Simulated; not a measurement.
## CmTe2 in the fluorite structure

Level of theory: DFT, PBE, scalar-relativistic, collinear spin; plane waves to 420 eV with PAW datasets, Γ-centred 8×8×8 mesh, 0.05 eV Gaussian smearing; PAW files: the program's generated set soft_2.

```
CELL_PARAMETERS angstrom
0.00000 3.73149 3.73149
3.73149 0.00000 3.73149
3.73149 3.73149 0.00000
ATOMIC_POSITIONS crystal
Cm 0.00000 0.00000 0.00000
Te 0.25000 0.25000 0.25000
Te 0.75000 0.75000 0.75000
```

The structure was built from a prototype; whether the compound forms in it isn't claimed.

Magnetic state: ferromagnetic, site spin moments Cm 6.65; Te -0.20 μB.

Cell and atoms are those of this level's equilibrium.

Path: Γ–X–U | K–Γ–L–W–X, with Γ = (0.000, 0.000, 0.000), X = (0.500, 0.000, 0.500), U = (0.625, 0.250, 0.625), K = (0.375, 0.375, 0.750), L = (0.500, 0.500, 0.500), W = (0.500, 0.250, 0.750) in reciprocal vectors of the calculation's cell.

Task: Is it a metal or an insulator, and if it has a gap, where are the band edges on this path?

Result: A metal: bands cross the Fermi level.

Bands as a text map, energy in eV from the Fermi level (dashes), each leg drawn with the same width, + spin up, o spin down, # both:
```
  5.57 |   ++# ooooooo##oo##+      o++   +####+++#oooooo
  5.14 |ooo o#o oooooooo###+o##oooo+      + o++++++#ooo 
  4.71 |++### +######### + o##+++##    oooo##ooooooo####
  4.29 | o+++++    +++++######   #o  oo     ++    +++   
  3.86 |o+    o############o++ooo++oo  +++++++++++######
  3.43 |+    o             +o +++  ##++   oooooooo      
  3.00 |  ooo    +++++++###+ o   oo  oooooo  oooo   ++  
  2.57 |oooo ++++     oo   o#oooo +++     +++++++##+  ++
  2.14 | +++# oooooooooo++++++   +   +++++   #####oooooo
  1.71 |####+oo####+++++ooooo####oo      oooo     ++####
  1.29 |ooooo##oo#######oooooooooooooooooooooo#####o##oo
  0.86 |      +++       +                    +        ++
  0.43 |++++             +++++++++          +           
  0.00 |-#oo##ooooooooooooooo#o--++--------+-ooooooooooo
 -0.43 |oo   o+##########+   #oooo#+      +##+++++++####
 -0.86 |  + +       +### o+ #o    o#++++++o       ##    
 -1.29 |  o o           # o#o      o#####o+++++ +#      
 -1.71 |   +             ##++      +#ooooooo#####+      
 -2.14 | ++o ++++++++++++o## +   ++ o#oo ###o    o#+++++
 -2.57 |++#++++##########+###+++++########+++++++++#####
 -3.00 |#######+##########+#########++++++##      #####+
 -3.43 |    +             #+              +#######+     
 -3.86 |     #          o#                  #o          
 -4.29 |      #ooo######+                    +#######ooo
 -4.71 |       +++                                   +++
 -5.14 |                                                
 -5.57 |                                                
 -6.00 |                                                
        Γ      X      UK       Γ       L       W       X
```

Without a U the 5f levels of Cm lie too near the Fermi level, so their share of the states there, and what hangs on it, is overstated. Scalar-relativistic only: spin–orbit splittings of the heavy atoms' levels are missing. The run wasn't fully tested for a lower electronic state. Site moments are of spin, integrated over atomic spheres.

Timing: the run behind this (3 atoms in its input, 3 SCF iterations) took 39 s on 2 threads (processor not recorded). The program was a development build.
